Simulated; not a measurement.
**How far is this MgCd2Se3 from the hull?**

All numbers below come from DFT PBE, scalar-relativistic, plane waves, PAW. All cells share a 420 eV cutoff and Γ-centred k meshes spaced at most about 0.3 Å⁻¹ (about 0.25 or finer for metals, 2π included). No spin polarisation.

Energies over the elements count from the elements' standard structures at the same level, with no fitted energy shifts.

Temperature and zero-point effects are left out. The reference form of Se is held partly by dispersion forces, which this level lacks.

The competitors are the elements and 15 reference phases of this chemical system (from databases or known types, among them CdSe, CdSe2, Mg15Cd, Mg2Cd, Mg3Cd, Mg5Cd, Mg5Se, Mg7Cd), relaxed at the same level; other known phases may be missing.

The candidate was reached from: CeGa2Ni3 type (Cmmm).

```yaml
crystal:
  lattice:
    - [3.54777, -5.61192, 0.00000]
    - [3.54777, 5.61192, 0.00000]
    - [0.00000, 0.00000, 4.25752]
  atoms:
    - { symbol: Mg, position: [0.50000, 0.50000, 0.00000] }
    - { symbol: Cd, position: [0.00000, 0.50000, 0.50000] }
    - { symbol: Cd, position: [0.50000, 0.00000, 0.50000] }
    - { symbol: Se, position: [0.28558, 0.71442, 0.00000] }
    - { symbol: Se, position: [0.71442, 0.28558, 0.00000] }
    - { symbol: Se, position: [0.00000, 0.00000, 0.50000] }
```

The lowest competing mixture at this composition:

```tsv
phase	space group	source	share of atoms	ΔE_f (eV/atom)
CdSe	F-43m (No. 216)	Materials Project	0.6667	-0.633
MgSe	P6_3mc (No. 186)	Materials Project	0.3333	-1.261
```

Question: What are the hull's energy here, the candidate's formation energy and its margin?

Answer: The hull lies at -0.842 eV/atom, the weighted sum of the last column. The candidate has -0.247 eV/atom, which is 0.59 eV/atom above it. The candidate matches no cell in the subsets of the Crystallography Open Database and the Materials Project at hand. The margin is far too high for a likely synthesis.
